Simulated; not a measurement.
LiNbO3:
```xyz
10
Lattice="2.5922 1.4966 4.5628 -2.5922 1.4966 4.5628 0.0000 -2.9932 4.5628" Properties=species:S:1:pos:R:3 pbc="T T T"
Li     0.0000     0.0000    10.2663
Li     0.0000     0.0000     3.4221
Nb     0.0000     0.0000     0.0000
Nb     0.0000     0.0000     6.8442
O     -0.6301     1.4966     7.9849
O      0.6301    -1.4966     5.7035
O     -0.9810    -1.2940     7.9849
O      0.9810     1.2940     5.7035
O      1.6112    -0.2026     7.9849
O     -1.6112     0.2026     5.7035
```

Relaxed with r²SCAN. Special points in fractions of this cell's reciprocal vectors: Γ (0.000, 0.000, 0.000); T (0.500, 0.500, 0.500); H2 (0.762, 0.238, 0.500); H0 (0.500, -0.238, 0.238); L (0.500, 0.000, 0.000); S0 (0.369, -0.369, 0.000); S2 (0.631, 0.000, 0.369); F (0.500, 0.000, 0.500).

Question: List the band energies nearest the valence-band maximum at these points for the unnamed program at the r²SCAN level (PAW).

Answer: In eV from the valence-band maximum; about four levels below and three above (degenerate sets whole), none deeper than 8.9 eV; points with the same levels are listed once.

```json
[
 {"k": "Γ", "below": "-0.28 -0.28 -0.22 -0.22 -0.06", "above": "3.03 3.03 3.18"},
 {"k": "T", "below": "-0.31 -0.31 -0.31 -0.31", "above": "4.64 4.64 4.92 4.92 4.92 4.92"},
 {"k": "H2", "below": "-0.81 -0.81 -0.36 -0.36", "above": "3.92 3.92 4.63 4.63"},
 {"k": "L", "below": "-0.29 -0.29 -0.23 -0.23", "above": "4.60 4.60 4.64 4.64"},
 {"k": "S0", "below": "-0.96 -0.58 -0.43 -0.19", "above": "3.54 4.15 4.60"},
 {"k": "F", "below": "-0.98 -0.44 -0.32 -0.27", "above": "2.98 4.04 4.42"}
]
```

Space group R-3c. The workflow started from a Materials Project entry (that database holds measured and hypothetical structures alike); the Crystallography Open Database files this formula in space group No. 167, but the cells were not matched. It is not the phase usual at ambient conditions (space group No. 161). Symmetry was held in the r²SCAN relaxation; whether a distortion lowers the energy is not shown. No spin polarisation was allowed. Scalar-relativistic: spin–orbit coupling is off unless named, which matters more the heavier the elements.

Potentials: the later of the program's two PAW sets.
